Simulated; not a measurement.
**Is this LiP5 stable against decomposition?**

Level of theory: DFT PBE, scalar-relativistic, plane waves, PAW. All cells share a 420 eV cutoff and Γ-centred k meshes spaced at most about 0.3 Å⁻¹ (about 0.25 or finer for metals, 2π included). No spin polarisation.

The zero of energy is the elements' standard structures at the same level; no fitted shifts are applied. The references include black phosphorus.

All energies are static (0 K, no zero-point motion). The reference form of P is held partly by dispersion forces, which this level lacks.

The competitors are the elements and 5 reference phases of this chemical system (from databases or known types: Li3P, Li3P7, LiP, LiP5, LiP7), relaxed at the same level; other known phases may be missing.

The candidate was reached from: ErCu5 type (F-43m) distorted into a subgroup.

```cif
data_structure
_symmetry_space_group_name_H-M 'Cm'
_symmetry_Int_Tables_number 8
_cell_length_a 10.2302
_cell_length_b 5.2656
_cell_length_c 5.2942
_cell_angle_alpha 90.000
_cell_angle_beta 110.861
_cell_angle_gamma 90.000
_cell_volume 266.50
loop_
_atom_site_label
_atom_site_type_symbol
_atom_site_symmetry_multiplicity
_atom_site_Wyckoff_symbol
_atom_site_fract_x
_atom_site_fract_y
_atom_site_fract_z
_atom_site_occupancy
Li1 Li 2 a 0.63744 0.50000 0.32019 1
P1 P 4 b 0.83828 0.28390 0.17705 1
P2 P 2 a 0.55852 0.00000 0.84058 1
P3 P 2 a 0.53782 0.00000 0.42085 1
P4 P 2 a 0.83966 0.50000 0.81428 1
```

Question: Is it stable, and against what?

Answer: Not stable. Its formation energy is -0.013 eV/atom. The lowest competing mixture at this composition is this:

| phase | space group | source | share of atoms | ΔE_f (eV/atom) |
| --- | --- | --- | --- | --- |
| LiP7 | I4_1/acd (No. 142) | Materials Project | 0.7619 | -0.192 |
| Li3P7 | P2_12_12_1 (No. 19) | Materials Project | 0.2381 | -0.391 |

The mixture lies at -0.239 eV/atom, and the candidate lies 0.23 eV/atom above it. The candidate matches no cell in the subsets of the Crystallography Open Database and the Materials Project at hand. A phase this far over the hull is unlikely to be made. The Crystallography Open Database lists this formula in another space group (No. 33). It holds P–P chains (shortest 2.16 Å).
